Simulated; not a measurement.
RaSe (rocksalt structure)

The computed numbers are results of PBE, scalar-relativistic (no spin polarisation) in a plane-wave PAW code at 600 eV, Γ-centred 8×8×8 mesh, 0.05 eV Gaussian smearing. The datasets are the program's generated set soft_2.

```cif
data_structure
_symmetry_space_group_name_H-M 'P 1'
_symmetry_Int_Tables_number 1
_cell_length_a 4.8488
_cell_length_b 4.8488
_cell_length_c 4.8488
_cell_angle_alpha 60.000
_cell_angle_beta 60.000
_cell_angle_gamma 60.000
_cell_volume 80.61
loop_
_atom_site_label
_atom_site_type_symbol
_atom_site_fract_x
_atom_site_fract_y
_atom_site_fract_z
_atom_site_occupancy
Ra1 Ra 0.50000 0.50000 0.50000 1
Se1 Se 0.00000 0.00000 0.00000 1
```

The start was a prototype's sites filled with these elements, not a measured cell.

Cell and atoms are those of this level's equilibrium.

```json
{
 "Space group": "Fm-3m (No. 225)",
 "Volume": "40.30 Å³/atom",
 "Band gap": "2.25 eV",
 "Smallest direct gap": "2.33 eV",
 "Formation energy from the elements (0 K, uncorrected)": "-1.93 eV/atom",
 "Bulk modulus (Birch–Murnaghan)": "33 GPa",
 "Pressure derivative B0′": "4.6",
 "Shear modulus (Hill)": "19.0 GPa",
 "Young's modulus": "48 GPa",
 "Poisson's ratio": "0.26",
 "Elastically stable": "yes"
}
```

(1) Fill in the Bader charges (PBE).

Answer:

(1) Ra 1.42; Se -1.42 e.

Formal charges Ra²⁺, Se²⁻ balance and leave closed shells on every ion, so a band insulator is expected, and the gap is 2.25 eV.

Bader charges against formal ones: Ra +1.42 (+2), Se −1.42 (−2). The cations give up 71 % of the formal charge; Bader charges stay under formal ones because the anions' density reaches into the cations' basins.

Semilocal functionals underestimate band gaps, commonly by a third or more. No spin–orbit coupling, a notable omission for heavy elements.

Wall-clock times with 2 atoms in the input, where recorded: PBE single point (8 runs), 11 to 45 s each; PBE elastic-constant run, 80 s. They ran on 2 threads (processor not recorded). Launch command: `dft run input.yaml --threads 2 --pin off --max-ram 2662MiB --backend cpu --events-out ev --progress --plain --runs-dir out`. The times give a sense of scale, and aren't a controlled comparison. The program was a development build.
